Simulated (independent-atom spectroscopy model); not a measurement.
**Nd₃SbO₇: ion backscattering**

Material: Nd₃SbO₇, density 6.901 g/cm³ (from a DFT-relaxed cell). Calculated for a thin film: kinematic factor at the mean atomic weight, Rutherford cross section in the laboratory frame with L'Ecuyer screening, area = atoms × cross section. Energy loss, isotope splitting and nuclear resonances are left out, resolution is ideal, and atoms about as light as the ion give no peak.

Conditions: 0.2 MeV ¹H ions, scattering angle 150°.

```
energy (keV)  assignment  relative intensity  kinematic factor  cross section (b/sr)
       158.1           O                 4.4            0.7903                  2.36
       193.9          Sb                24.4            0.9696                  92.3
       194.9          Nd               100.0            0.9743                   126
```

Problem. How do the shares of the listed intensity compare with the atomic fractions?

Solution. Nd: 77.7 % of the intensity, 27.3 % of the atoms; Sb: 18.9 % of the intensity, 9.1 % of the atoms; O: 3.4 % of the intensity, 63.6 % of the atoms. The Rutherford cross section grows roughly as Z².
